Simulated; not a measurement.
input.yaml

```yaml
crystal:
  lattice:
    - [2.8842786147, 0.0, 0.0]
    - [-1.4421393073, 2.5788420611, 0.0967833991]
    - [0.0, 0.18265484, 4.736742302]
  atoms:
    - { symbol: Mo, position: [0.6726553002, 0.3453105904, 0.498301438] }
    - { symbol: Pd, position: [0.3273446998, 0.6546894096, 0.001698562] }
basis:
  ecutwfc: 420
kpoints:
  mp_grid: { grid: [14, 14, 8] }
hamiltonian:
  xc: pbe
scf:
  occupations: { method: gaussian, width: 0.1 }
output:
  forces: true
  stress: true
  eigenvalues: true
```

It can be run as
```bash
dft run input.yaml --threads 1 --pin off --backend cpu --events-out ev --progress --plain --runs-dir out  # memory cap (--max-ram) not shown
```

The calculation used DFT PBE, scalar-relativistic, plane waves, PAW.

Abridged output (iterations and final results):

```
SCF iter   1: F=—  HF=-11928.384324 eV  |F-HF|=—  |Δ(HF+E_count)|=         —  Δρ=5.78e-3  dr2=6.59e-3  ethr=1.77e-3  ⟨swp⟩=5.0  Hψ=36004  notcnv=0
SCF iter   2: F=—  HF=-11928.385868 eV  |F-HF|=—  |Δ(HF+E_count)|=   1.54e-3  Δρ=3.38e-3  dr2=2.42e-3  ethr=2.06e-5  ⟨swp⟩=1.7  Hψ=13771  notcnv=0
SCF iter   3: F=—  HF=-11928.386152 eV  |F-HF|=—  |Δ(HF+E_count)|=   2.84e-4  Δρ=3.23e-4  dr2=3.84e-5  ethr=7.56e-6  ⟨swp⟩=1.1  Hψ=8936  notcnv=0
SCF iter   4: F=—  HF=-11928.386158 eV  |F-HF|=—  |Δ(HF+E_count)|=   6.00e-6  Δρ=8.44e-5  dr2=2.17e-6  ethr=1.20e-7  ⟨swp⟩=2.2  Hψ=11456  notcnv=0
SCF iter   5: F=—  HF=-11928.386158 eV  |F-HF|=—  |Δ(HF+E_count)|=   2.59e-7  Δρ=2.53e-5  dr2=3.72e-7  ethr=6.77e-9  ⟨swp⟩=2.1  Hψ=12649  notcnv=0
SCF iter   6: F=-11928.386158 eV  HF=-11928.386158 eV  |F-HF|=7.11e-9  |Δ(HF+E_count)|=   2.92e-8  Δρ=6.32e-6  dr2=1.57e-8  ethr=3.13e-10  ⟨swp⟩=4.2  Hψ=28310  notcnv=0
SCF 1 converged in 6 iterations: F = -11928.386158 eV  dr2 = 1.57e-8
SCF converged after 6 iterations
Free energy (F): -11928.386158 eV
Harris-Foulkes:  -11928.386158 eV  (|F-HF|=7.11e-9)
Internal energy: -11928.375890 eV  (E = F + TS)
E sigma→0 (E₀):  -11928.381024 eV
Entropy (-TS):   -0.010268 eV (-5.134 meV/atom)
Fermi energy:    17.261316 eV
--- Per-component energies (eV) ---
  E_band       = -293.321321
  E_kinetic    = 945.699411
  E_local      = -2943.842789  (includes V_loc(G=0)·N_el)
  E_nonlocal   = 358.930107
  E_hartree    = 1126.980921
  E_xc         = -348.973421
  E_vxc        = -436.304988  (∫ρ·V_xc dr)
  E_paw        = -6950.371968  (= ΣΔE_a)
  E_vpaw       = -471.766872  (= ΣTr[D̂ρ^β])
  E_aug_tail   = 0.000243  (compensation charges beyond the density's cutoff)
  E_ewald      = -4116.798396
  E_smearing   = -0.010268  (= −TS)
--- Forces (eV/Å), atoms counted from 1 ---
  atom   1  Mo     0.00000000    -0.13330067     0.14391303
  atom   2  Pd     0.00000000     0.13330231    -0.14390870
--- Stress (GPa, compression-positive) ---
      -23.178589       0.000000       0.000000
        0.000000     -23.345820      -3.893966
        0.000000      -3.893969     -18.481418
  P = ⅓ Tr σ = -21.6686 GPa (-216.686 kbar)
--- Band table (eV; the first three rows and the last of 429) ---
  k-point 0: bands = ["-67.2585", "-43.9141", "-33.1257", "-32.8102", "-32.7925", "-18.0467", "-17.5308", "-17.4668", "10.5668", "12.5040", "14.4135", "14.7279", "15.0555", "15.2692", "15.4636", "16.5379", "17.0832", "18.0773", "18.9019", "19.1815"]
  k-point 1: bands = ["-67.2585", "-43.9142", "-33.1252", "-32.8101", "-32.7925", "-18.0484", "-17.5308", "-17.4668", "10.7034", "12.5275", "14.3849", "14.7098", "15.0123", "15.2690", "15.3954", "16.6046", "17.1182", "17.6425", "18.9207", "19.1755"]
  k-point 2: bands = ["-67.2585", "-43.9144", "-33.1242", "-32.8101", "-32.7925", "-18.0524", "-17.5309", "-17.4669", "11.0947", "12.5745", "14.3222", "14.6767", "14.8426", "15.2361", "15.2524", "16.6795", "16.8556", "17.2171", "18.9585", "19.1509"]
  k-point 428: bands = ["-67.2427", "-43.8150", "-33.1041", "-32.9544", "-32.8509", "-18.0994", "-17.9483", "-17.7912", "13.0768", "13.5024", "13.7026", "14.0808", "14.5710", "15.7503", "16.1625", "17.4068", "17.6096", "18.3376", "21.2107", "24.1619"]
```

Self-consistency was reached.

Timing: the PBE single point behind this (2 atoms in its input) took 8.5 s on one thread (processor not recorded). The program was a development build.
